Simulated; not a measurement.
Au:
```
Au
1.0
    2.74089     0.00000     0.00000
   -1.37044     2.37368     0.00000
    0.00000     0.00000    26.00000
Au
1
Direct
  0.00000   0.00000   0.50000
```
The layer is periodic in x and y and isolated along z.

Relaxed with PBE.

Question: All from DFT-PBE with PAW potentials, unless another level is named. Give the electronic character.

Answer: metallic.

Question: Next, the gap with spin–orbit coupling?

Answer: none.

Question: Predict the work function.

Answer: 5.50 eV.

Space group P6/mmm (flat triangular-type). The layer was typed in or built on a layer type; whether it exists free-standing was not checked. It is flat by the symmetry kept. The PBE relaxation kept the symmetry of its start; its stability against distortions is not shown here. Scalar-relativistic: spin–orbit coupling is off unless named, which matters more the heavier the elements.

Potentials: the later of the program's two PAW sets.
